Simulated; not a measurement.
CdGa$_{2}$Se$_{4}$:
```yaml
crystal:
  lattice:
    - [-2.86264, 2.86264, 5.39232]
    - [2.86264, -2.86264, 5.39232]
    - [2.86264, 2.86264, -5.39232]
  atoms:
    - { symbol: Cd, position: [0.00000, 0.00000, 0.00000] }
    - { symbol: Ga, position: [0.25000, 0.75000, 0.50000] }
    - { symbol: Ga, position: [0.50000, 0.50000, 0.00000] }
    - { symbol: Se, position: [0.86279, 0.39538, 0.97845] }
    - { symbol: Se, position: [0.60462, 0.58306, 0.46741] }
    - { symbol: Se, position: [0.41694, 0.88434, 0.02155] }
    - { symbol: Se, position: [0.11566, 0.13721, 0.53259] }
```

Relaxed with PBEsol. Independent-particle spectrum: no excitons, no local fields, no scissors shift; 0.1 eV broadening; ε₁ of the summed bands alone.

Tabulate the dielectric function from DFT-PBEsol with PAW potentials.



| E (eV) | ε₁ xx | ε₂ xx | ε₁ zz | ε₂ zz |
|---|---|---|---|---|
| 0.0 | 8.51 | 0.00 | 8.42 | 0.00 |
| 0.3 | 8.55 | 0.00 | 8.47 | 0.00 |
| 0.6 | 8.70 | 0.00 | 8.61 | 0.00 |
| 0.9 | 8.98 | 0.00 | 8.86 | 0.00 |
| 1.2 | 9.52 | 0.00 | 9.29 | 0.00 |
| 1.5 | 10.32 | 0.83 | 10.19 | 0.13 |
| 1.8 | 10.35 | 1.38 | 10.79 | 1.05 |
| 2.1 | 10.76 | 1.67 | 11.34 | 1.62 |
| 2.4 | 11.75 | 2.06 | 12.70 | 2.28 |
| 2.7 | 13.95 | 4.07 | 15.05 | 6.50 |
| 3.0 | 12.41 | 9.23 | 9.29 | 9.00 |
| 3.3 | 8.15 | 8.15 | 8.20 | 7.30 |
| 3.6 | 9.23 | 6.83 | 9.19 | 7.74 |
| 3.9 | 8.69 | 9.27 | 8.08 | 9.19 |
| 4.2 | 7.26 | 9.53 | 8.35 | 9.87 |
| 4.5 | 7.87 | 11.48 | 3.65 | 13.01 |
| 4.8 | 5.40 | 11.75 | 4.22 | 9.76 |
| 5.1 | 3.61 | 12.30 | 2.17 | 11.33 |
| 5.4 | 0.86 | 11.50 | 0.43 | 9.16 |
| 5.7 | -0.24 | 10.47 | 0.99 | 9.41 |
| 6.0 | -0.91 | 8.83 | -0.41 | 7.97 |
| 6.3 | -1.09 | 9.28 | 0.29 | 7.77 |
| 6.6 | -2.34 | 7.74 | -0.50 | 8.32 |
| 6.9 | -2.53 | 6.91 | -2.49 | 7.21 |
| 7.2 | -2.58 | 5.90 | -2.01 | 5.86 |
| 7.5 | -2.90 | 5.41 | -2.40 | 5.46 |
| 7.8 | -2.69 | 4.27 | -2.35 | 4.78 |
| 8.1 | -2.34 | 4.35 | -2.77 | 4.38 |
| 8.4 | -2.80 | 3.67 | -2.65 | 3.21 |
| 8.7 | -2.56 | 3.06 | -2.19 | 2.71 |
| 9.0 | -2.40 | 2.61 | -1.60 | 2.58 |
| 9.3 | -2.08 | 2.27 | -1.57 | 2.71 |
| 9.6 | -1.92 | 1.95 | -1.69 | 2.21 |
| 9.9 | -1.51 | 1.70 | -1.27 | 2.11 |
| 10.2 | -1.20 | 1.79 | -1.17 | 2.19 |
| 10.5 | -1.30 | 1.77 | -1.21 | 1.93 |
| 10.8 | -1.19 | 1.67 | -1.21 | 1.95 |
| 11.1 | -1.20 | 1.58 | -1.42 | 1.86 |
| 11.4 | -1.19 | 1.47 | -1.35 | 1.58 |
| 11.7 | -1.22 | 1.19 | -1.39 | 1.24 |
| 12.0 | -1.02 | 1.05 | -1.08 | 1.00 |

From ε at 3.3 eV (xx: 8.15 + 8.15i), find n, k, the normal reflectivity and the absorption coefficient.

n = 3.14, k = 1.299, R = 33 %, α = 2kE/ħc = 430000 cm⁻¹.

With all bands, ε∞ without local fields is 8.61 (xx = yy), 8.52 (zz). DFPT, with local fields, gives 7.79 (xx = yy), 7.82 (zz).

Space group I-4. The first step of the workflow began from a Materials Project structure, measured or hypothetical; the Crystallography Open Database files this formula in space group No. 82, but the cells were not matched. Whether it is the stable phase at ambient conditions was not checked. The PBEsol relaxation kept the symmetry of its start; whether a distortion lowers the energy is not shown. Spin–orbit coupling is left out wherever it is not named.

Potentials: the later of the program's two PAW sets.
